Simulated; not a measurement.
hypothetical PbS (zinc blende)

```
PbS
1.0
    0.00000     3.27150     3.27150
    3.27150     0.00000     3.27150
    3.27150     3.27150     0.00000
S Pb
1 1
Direct
  0.75000   0.75000   0.75000
  0.00000   0.00000   0.00000
```

The slice is a {100} plane (indices of the conventional cell) through the point (0.750, 0.750, 0.750) (fractional), spanned by u = [100] and v = [0 1 -1] in vectors of this cell: u (4.63 Å) and v (4.63 Å, at 90° to u). It covers one period; positions are fractions (u, v).

These are PBEsol (plane waves to 420 eV, PAW, scalar-relativistic) values and carry that method's errors. k mesh 9×9×9. Inside the PAW spheres the values are not all-electron values, and peaks at nuclei hang on which shells count as valence. PbS was placed on the zincblende prototype; in this space group it isn't among the measured cells at hand, so it is a hypothetical phase, unless it forms under other conditions; the measured ambient cells at hand have space group No. 225. PbS was relaxed with its symmetry unable to fall. Spin-orbit coupling is left out, though Pb is heavy.

Predict the map of the electron localisation function (ELF) on the slice.


| v \ u | 0.00 | 0.08 | 0.17 | 0.25 | 0.33 | 0.42 | 0.50 | 0.58 | 0.67 | 0.75 | 0.83 | 0.92 |
|---|---|---|---|---|---|---|---|---|---|---|---|---|
| 0.92 | x | 0.72 | 0.86 | 0.71 | 0.27 | 0.12 | 0.13 | 0.12 | 0.27 | 0.71 | 0.86 | 0.72 |
| 0.83 | 0.86 | 0.86 | 0.80 | 0.58 | 0.20 | 0.08 | 0.09 | 0.08 | 0.20 | 0.58 | 0.80 | 0.86 |
| 0.75 | 0.74 | 0.71 | 0.58 | 0.33 | 0.11 | 0.05 | 0.04 | 0.05 | 0.11 | 0.33 | 0.58 | 0.71 |
| 0.67 | 0.29 | 0.27 | 0.20 | 0.11 | 0.04 | 0.02 | 0.01 | 0.02 | 0.04 | 0.11 | 0.20 | 0.27 |
| 0.58 | 0.13 | 0.12 | 0.08 | 0.05 | 0.02 | 0.01 | 0.01 | 0.01 | 0.02 | 0.05 | 0.08 | 0.12 |
| 0.50 | 0.14 | 0.13 | 0.09 | 0.04 | 0.01 | 0.01 | 0.00 | 0.01 | 0.01 | 0.04 | 0.09 | 0.13 |
| 0.42 | 0.13 | 0.12 | 0.08 | 0.05 | 0.02 | 0.01 | 0.01 | 0.01 | 0.02 | 0.05 | 0.08 | 0.12 |
| 0.33 | 0.29 | 0.27 | 0.20 | 0.11 | 0.04 | 0.02 | 0.01 | 0.02 | 0.04 | 0.11 | 0.20 | 0.27 |
| 0.25 | 0.74 | 0.71 | 0.58 | 0.33 | 0.11 | 0.05 | 0.04 | 0.05 | 0.11 | 0.33 | 0.58 | 0.71 |
| 0.17 | 0.86 | 0.86 | 0.80 | 0.58 | 0.20 | 0.08 | 0.09 | 0.08 | 0.20 | 0.58 | 0.80 | 0.86 |
| 0.08 | x | 0.72 | 0.86 | 0.71 | 0.27 | 0.12 | 0.13 | 0.12 | 0.27 | 0.71 | 0.86 | 0.72 |
| 0.00 | x | x | 0.86 | 0.74 | 0.29 | 0.13 | 0.14 | 0.13 | 0.29 | 0.74 | 0.86 | x |

Values: electron localisation function (ELF). Points within 0.5 Å of a nucleus are blanked (x), as the pseudised field means little there.
